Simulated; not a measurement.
NMR crystallography of TiO2 with Bi replacing Ti: given against relaxed positions

Start: a supercell of TiO2 (rutile type, P4_2/mnm) built from a COD entry, with all atoms left at the host's positions.

```cif
data_Ti11BiO24
_symmetry_space_group_name_H-M 'Pmmm'
_symmetry_Int_Tables_number 47
_cell_length_a 6.4944
_cell_length_b 6.4944
_cell_length_c 8.8722
_cell_angle_alpha 90.000
_cell_angle_beta 90.000
_cell_angle_gamma 90.000
loop_
_atom_site_label
_atom_site_type_symbol
_atom_site_symmetry_multiplicity
_atom_site_Wyckoff_symbol
_atom_site_fract_x
_atom_site_fract_y
_atom_site_fract_z
Bi Bi 1 a 0.0000 0.0000 0.0000
Ti2 Ti 2 q 0.0000 0.0000 0.3333
Ti4 Ti 1 f 0.5000 0.5000 0.0000
Ti5 Ti 2 t 0.5000 0.5000 0.3333
Ti7 Ti 2 s 0.5000 0.0000 0.1667
Ti8 Ti 1 d 0.5000 0.0000 0.5000
Ti10 Ti 2 r 0.0000 0.5000 0.1667
Ti11 Ti 1 g 0.0000 0.5000 0.5000
O13 O 2 i 0.3050 0.0000 0.0000
O14 O 4 w 0.3050 0.0000 0.3333
O16 O 2 k 0.8050 0.5000 0.0000
O17 O 4 x 0.8050 0.5000 0.3333
O19 O 4 v 0.5000 0.3050 0.1667
O20 O 2 p 0.5000 0.3050 0.5000
O22 O 4 u 0.0000 0.8050 0.1667
O23 O 2 n 0.0000 0.8050 0.5000
```

One atom of each set is listed.

Level of theory: DFT, PBE, plane waves and PAW, scalar-relativistic, 420 eV cutoff, Γ-centred 3×3×2 k-points, Fermi–Dirac smearing 0.01 eV, cell charge -1.

The largest force at the start is 4.2 eV/Å. Relaxing the ions at fixed cell moves them by 0.285 Å at most (atom 34, O) and 0.104 Å rms.

```tsv
site	moved (Å)	first shell before	first shell after	V_zz before (10²¹ V/m²)	η before
Bi	0.000	6 O at 1.95–1.98 Å	6 O at 2.11–2.22 Å	-12.83	0.57
Ti2	0.072	6 O at 1.95–1.98 Å	6 O at 1.89–1.98 Å	-3.58	0.57
Ti4	0.000	6 O at 1.95–1.98 Å	6 O at 1.94–1.99 Å	-1.45	0.92
Ti5	0.009	6 O at 1.95–1.98 Å	6 O at 1.95 Å	-1.64	0.69
Ti7	0.029	6 O at 1.95–1.98 Å	6 O at 1.89–1.98 Å	-2.61	1.00
Ti10	0.030	6 O at 1.95–1.98 Å	6 O at 1.88–1.98 Å	-3.16	0.25
Ti11	0.000	6 O at 1.95–1.98 Å	6 O at 1.94–1.95 Å	-2.14	0.39
O13	0.131	2 Ti at 1.95 Å, 1 Bi at 1.98 Å	2 Ti at 1.89 Å, 1 Bi at 2.11 Å	6.43	0.55
O17	0.053	3 Ti at 1.95–1.98 Å	3 Ti at 1.94–1.98 Å	-2.22	0.97
O20	0.010	3 Ti at 1.95–1.98 Å	3 Ti at 1.95–1.97 Å	2.34	0.97
O22	0.285	2 Ti at 1.95–1.98 Å, 1 Bi at 1.95 Å	2 Ti at 1.88–1.89 Å, 1 Bi at 2.22 Å	5.86	0.78
O23	0.030	3 Ti at 1.95–1.98 Å	3 Ti at 1.91–1.95 Å	-2.04	0.79
```

Problem. What are V_zz and η after the relaxation?

Solution. 

| site | V_zz after | η after | change of V_zz |
| --- | --- | --- | --- |
| Bi | -22.1 | 0.65 | – |
| Ti2 | 5.01 | 0.48 | – |
| Ti4 | -2.44 | 0.50 | -0.99 |
| Ti5 | 1.54 | 0.34 | – |
| Ti7 | -4.78 | 0.49 | -2.17 |
| Ti10 | -5.00 | 0.73 | – |
| Ti11 | -1.01 | 0.38 | +1.13 |
| O13 | -2.28 | 0.87 | – |
| O17 | -3.41 | 0.63 | -1.19 |
| O20 | -3.04 | 0.79 | – |
| O22 | 3.54 | 0.66 | -2.32 |
| O23 | 2.68 | 0.21 | – |

The largest change of V_zz along a kept axis is on O22, from 5.86 to 3.54. The whole tensor moves most on Bi, by 32.17 along its most changed direction. In per cent, |V_zz| changes by -53 to +84 on Ti, -40 to +54 on O (all sites that start above 2, bar those whose gradient vanishes or changes sign or whose main axis turns by over 40°). Where |V_zz| stays above 0.1 and the axes keep their order, η moves most on Ti7, from 1.00 to 0.49. On Bi, O13, Ti2, Ti10, O20, O23, Ti5 the largest principal value lies along another axis in the second run, so the two V_zz can't be compared directly. The table leaves out 4 of the 16 sites, with |V_zz| up to 2.42; their tensors move by 0.52 at most along any direction. The statements above cover all sites. The electronic state changes along with the positions (a gap opens), so the changes aren't those of geometry alone. The host's own positions weren't relaxed first, so part of the change far from the defect can be the host's relaxation.

The defect repeats with the cell of 36 atoms, so it feels its images: sites between two images don't show the values beside a lone defect, and zeros or small values of η there can come from the images' arrangement. O and Ti carry a gradient in the pure host already, so the values there aren't the defect's effect alone. A uniform background compensates the cell's charge. Spin–orbit coupling is left out, which by the program's warning shifts gradients at and beside heavy atoms such as Bi by some per cent, and by up to a factor of two. The cell keeps the host's lattice, where the PBE pressure is 14 GPa (in a charged cell this depends on the convention for the mean potential).
Before: The run isn't spin-polarised, and a state with spin may lie lower. The defect cell has no gap above 0.1 eV on its mesh, so the values can hang on the smearing and the k-mesh. The neighbours have not yet relaxed around the defect (largest force 4.2 eV/Å), so the values at and beside it are those of a strained start, not of the defect in a real crystal.
After: The relaxation keeps the site symmetry mmm of the start, so the impurity can't leave its site; a start off the site could end lower.

Run times: of two timed runs behind this (inputs of 36 atoms), the shorter needed 89 s of wall time and the longer 4.9 min, on one thread of Arm Neoverse V1. Launch command: `dft run input.yaml --threads 1 --pin off --max-ram 3072MiB --backend cpu --events-out ev --progress --plain --runs-dir out`. The machines were shared, and the program was a development build.
